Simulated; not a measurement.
Here is the system:

PtS (space group P4_2/mmc)

```xyz
8
Lattice="6.8917 0.0000 0.0000 0.0000 3.4459 0.0000 0.0000 0.0000 6.0466" Properties=species:S:1:pos:R:3 pbc="T T T"
Pt     1.7229     0.0000     3.0233
Pt     5.1688     0.0000     3.0233
Pt     0.0000     1.7229     0.0000
Pt     3.4459     1.7229     0.0000
S      0.0000     0.0000     4.5350
S      3.4459     0.0000     4.5350
S      0.0000     0.0000     1.5117
S      3.4459     0.0000     1.5117
```

The atoms are displaced by Q × the pattern below (from a DFPT mode at X = (0.5, 0.0, 0.0), largest move 1; Q in Å), at fixed cell. (q is in reciprocal vectors of the primitive cell; the cell shown is doubled to hold the pattern.)

| atom | x | y | z |
|---|---|---|---|
| Pt3 | 1.000 | 0.000 | 0.000 |
| Pt4 | -1.000 | 0.000 | 0.000 |
| S5 | 0.197 | 0.000 | 0.000 |
| S6 | -0.197 | 0.000 | 0.000 |
| S7 | 0.197 | 0.000 | 0.000 |
| S8 | -0.197 | 0.000 | 0.000 |

Atoms not listed stay in place.

All values below come from LDA (plane waves to 420 eV, PAW, scalar-relativistic). k mesh 5×10×6 (Γ-centred), Fermi-Dirac smearing 0.05 eV. Energies are smeared free energies. PtS is run without spin polarisation. PtS was relaxed with its symmetry unable to fall. Spin-orbit coupling is left out, though Pt is heavy. ΔE is measured from the undisplaced structure.

The scan covers Q from -0.180 to 0.180 Å in 13 points.

### Question
Which space group does the distorted structure have?

### Answer
Pmmm (No. 47), lowered from P4_2/mmc.

### Question
What is the energy change at Q = 0.180 Å?

### Answer
159.6 meV/cell.

### Question
What harmonic wavenumber does the curvature at Q = 0 give?

### Answer
80 cm⁻¹.

(A displaced cell: forces are minus the slopes of the energy, force constants its curvatures, and phonons follow from these.)
